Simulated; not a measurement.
Data:

Sc:
```
CELL_PARAMETERS angstrom
      3.24176     0.00000     0.00000
     -1.62088     2.80745     0.00000
      0.00000     0.00000    10.36133
ATOMIC_POSITIONS crystal
  Sc 0.00000 0.00000 0.00000
  Sc 0.00000 0.00000 0.50000
  Sc 0.33333 0.66667 0.25000
  Sc 0.66667 0.33333 0.75000
```

This is the PBEsol-relaxed structure. Cartesian axes are those of the cell as given.

All from PBEsol (plane waves, PAW), unless another level is named. Estimate the Young's modulus.

72.2 GPa.

Predict the elastic constants (relaxed ions, GPa).

C11 = 93.1, C12 = 40.3, C13 = 31.4, C33 = 104, C44 = 26.5.

Space group P6_3/mmc (dhcp (α-La type)). The start of the workflow was typed in or built on a structure type. Its sites differ from those of the usual phase in this space group: another stacking or structure type. Symmetry was held in the PBEsol relaxation; of distortions, only those at the zone centre were tested. No spin polarisation was allowed. As this level gives no gap, shear constants depend on the k-mesh and smearing (Fermi–Dirac, 0.1 eV here).

Potentials: the earlier of the program's two PAW sets. The files were generated under PBE; for other functionals the program regenerates the frozen cores, and for LDA and PBEsol the local potential too.
